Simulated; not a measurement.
Cs₂SnI₆:
```
CELL_PARAMETERS angstrom
      0.00000     5.91946     5.91946
      5.91946     0.00000     5.91946
      5.91946     5.91946     0.00000
ATOMIC_POSITIONS crystal
  I  0.75634 0.24366 0.24366
  I  0.24366 0.75634 0.24366
  I  0.24366 0.75634 0.75634
  I  0.75634 0.24366 0.75634
  I  0.24366 0.24366 0.75634
  I  0.75634 0.75634 0.24366
  Cs 0.25000 0.25000 0.25000
  Cs 0.75000 0.75000 0.75000
  Sn 0.00000 0.00000 0.00000
```

Relaxed with r²SCAN.

Decompose the optical modes at the zone centre into irreducible representations, and say which are infrared and Raman allowed.

Point group m-3m: Γ_opt = A1g + Eg + T1g + 3T1u + 2T2g + T2u. Infrared: T1u. Raman: A1g, Eg, T2g.

Assign frequencies (DFPT, r²SCAN in a plane-wave PAW code; without the LO–TO term).

T1g 12, T2g 35, T1u 38, T2u 50, T2g 72, T1u 82, Eg 92, A1g 124, T1u 158 cm⁻¹.

Space group Fm-3m. The cell was relaxed with r²SCAN under the symmetry of its start; of distortions, only those at the zone centre were tested. Scalar-relativistic: spin–orbit coupling is off unless named, which matters more the heavier the elements.

Potentials: the later of the program's two PAW sets.
